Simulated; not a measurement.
CuRhO2 in space group R-3m (No. 166; Rh on 3b, Cu on 3a, O on 6c) at seven volumes, plane-wave PAW PBE, shape and atoms relaxed at each. One row is withheld.

```json
[
 {"V (Å³/atom)": "10.958", "P (GPa)": "17.32"},
 {"V (Å³/atom)": "11.319", "P (GPa)": "10.75"},
 {"V (Å³/atom)": "11.681", "P (GPa)": "?"},
 {"V (Å³/atom)": "12.042", "P (GPa)": "0.01"},
 {"V (Å³/atom)": "12.403", "P (GPa)": "-4.30"},
 {"V (Å³/atom)": "12.765", "P (GPa)": "-8.01"},
 {"V (Å³/atom)": "13.126", "P (GPa)": "-11.17"}
]
```

Task: Fit the shown pressures and predict the withheld one.

Result: P = (3/2)B₀(x^(7/2) − x^(5/2))[1 + (3/4)(B′ − 4)(x − 1)] with x = (V₀/V)^(2/3). Least squares on the six rows gives V₀ = 12.043 Å³/atom, B₀ = 153 GPa, B′ = 3.83. At V = 11.681, x = 1.0206 and P = 4.95 GPa. The run itself gave 5.00 GPa.

The workflow started from an entry of the Crystallography Open Database (COD). Its standing as an ambient phase is unchecked. Symmetry was held in the PBE relaxation; whether a distortion lowers the energy is not shown. No spin polarisation was allowed. No Hubbard U is applied.

Potentials: the later of the program's two PAW sets.
